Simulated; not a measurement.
GaN:
```
GaN
1.0
    3.18286     0.00000     0.00000
   -1.59143     2.75644     0.00000
    0.00000     0.00000     5.18543
Ga N
2 2
Direct
  0.66667   0.33333   0.49918
  0.33333   0.66667   0.99918
  0.66667   0.33333   0.87582
  0.33333   0.66667   0.37582
```

Relaxed with PBEsol. Special points in fractions of this cell's reciprocal vectors: Γ (0.000, 0.000, 0.000); M (0.500, 0.000, 0.000); K (0.333, 0.333, 0.000); A (0.000, 0.000, 0.500); L (0.500, 0.000, 0.500); H (0.333, 0.333, 0.500).

List the band energies nearest the valence-band maximum at these points for plane-wave PAW PBEsol.

In eV from the valence-band maximum; about four levels below and three above (degenerate sets whole), none deeper than 8.9 eV; points with the same levels are listed once.

| k | below | above |
|---|---|---|
| Γ | -1.05 -1.05 -0.04 0.00 0.00 | 1.88 4.20 9.11 |
| M | -4.27 -2.78 -2.25 -1.01 | 4.94 5.51 5.94 |
| K | -5.37 -3.03 -3.03 -2.77 | 5.01 7.79 7.79 |
| A | -0.54 -0.54 -0.54 -0.54 | 4.21 4.21 8.38 8.38 |
| L | -1.97 -1.97 -1.92 -1.92 | 4.30 4.30 7.70 7.70 |
| H | -4.27 -4.27 -1.50 -1.50 | 6.34 6.34 7.20 7.20 |

Space group P6_3mc (wurtzite). The cell was relaxed with PBEsol under the symmetry of its start. Spin–orbit coupling is left out wherever it is not named.

Potentials: the earlier of the program's two PAW sets. The files were generated under PBE; for other functionals the program regenerates the frozen cores, and for LDA and PBEsol the local potential too.
